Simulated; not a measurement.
# How far is this Na₂WF₆ from the hull?

Method: DFT PBE, scalar-relativistic, plane waves, PAW. Settings: cutoff 420 eV, Γ-centred meshes spaced at most about 0.3 Å⁻¹, and about 0.25 Å⁻¹ or finer for metals (2π included), Gaussian smearing. Spin is collinear in cells that carry moments; the others ran without spin or lost their moments.

Energies over the elements count from the elements' standard structures at the same level (F₂ as a molecule), with no fitted energy shifts.

All energies are static (0 K, no zero-point motion). No dispersion correction is applied, so the spacing and binding between layers, chains or molecules are poorly described (WF6 Pnma). These runs have no spin–orbit coupling, which can matter for W. The magnetic state reached may not be the lowest.

The competitors are the elements and 3 reference phases of this chemical system (from databases or known types: NaF, WF4, WF6), relaxed at the same level; other known phases may be missing.

The candidate was reached from: ordered vacancies on the cation sites of perovskite.

```xyz
9
Lattice="0.0000 4.0895 4.0895 4.0895 0.0000 4.0895 4.0895 4.0895 0.0000" Properties=species:S:1:pos:R:3 pbc="T T T"
Na    2.0447    2.0447    2.0447
Na    6.1342    6.1342    6.1342
W     0.0000    0.0000    0.0000
F     1.9755    4.0895    4.0895
F     6.2035    4.0895    4.0895
F     4.0895    1.9755    4.0895
F     4.0895    6.2035    4.0895
F     4.0895    4.0895    1.9755
F     4.0895    4.0895    6.2035
```

Question: Where does it stand against these competitors?

Answer: Not stable. Its formation energy is -2.428 eV/atom. The lowest competing mixture at this composition is this:

```csv
phase,space group,source,share of atoms,ΔE_f (eV/atom)
W,-,element,0.0370,0.000
NaF,Fm-3m (No. 225),Materials Project,0.4444,-2.711
WF6,Pnma (No. 62),Materials Project,0.5185,-2.724
```

The mixture lies at -2.617 eV/atom, and the candidate lies 189 meV/atom above it. The candidate matches no cell in the subsets of the Crystallography Open Database and the Materials Project at hand. It is metastable at best. Whether it is a true minimum wasn't tested by phonons. It carries parallel moments up to 0.9 μB.
